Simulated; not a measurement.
ZrPt in space group Cmcm (No. 63; Zr on 4c, Pt on 4c) at seven volumes, the unnamed program at the r²SCAN level (PAW), shape and atoms relaxed at each. One row is withheld.

| V (Å³/atom) | P (GPa) |
|---|---|
| 17.420 | 20.11 |
| 17.994 | 12.34 |
| 18.568 | 5.69 |
| 19.143 | 0.00 |
| 19.717 | -4.86 |
| 20.291 | ? |
| 20.865 | -12.51 |

**Question.** Fit the shown pressures and predict the withheld one.

**Answer.** P = (3/2)B₀(x^(7/2) − x^(5/2))[1 + (3/4)(B′ − 4)(x − 1)] with x = (V₀/V)^(2/3). Least squares on the six rows gives V₀ = 19.143 Å³/atom, B₀ = 174 GPa, B′ = 4.25. At V = 20.291, x = 0.9619 and P = -8.96 GPa. The run itself gave -8.99 GPa.

The workflow started from a Materials Project entry (that database holds measured and hypothetical structures alike); the Crystallography Open Database copy checked does not list it. COD files the formula under space group No. 221, so this cell is another polymorph or a model. Whether it is the stable phase at ambient conditions was not checked. The r²SCAN relaxation kept the symmetry of its start; its stability against distortions is not shown here. No spin polarisation was allowed. Scalar-relativistic: spin–orbit coupling is off unless named, which matters more the heavier the elements.

Potentials: the later of the program's two PAW sets.
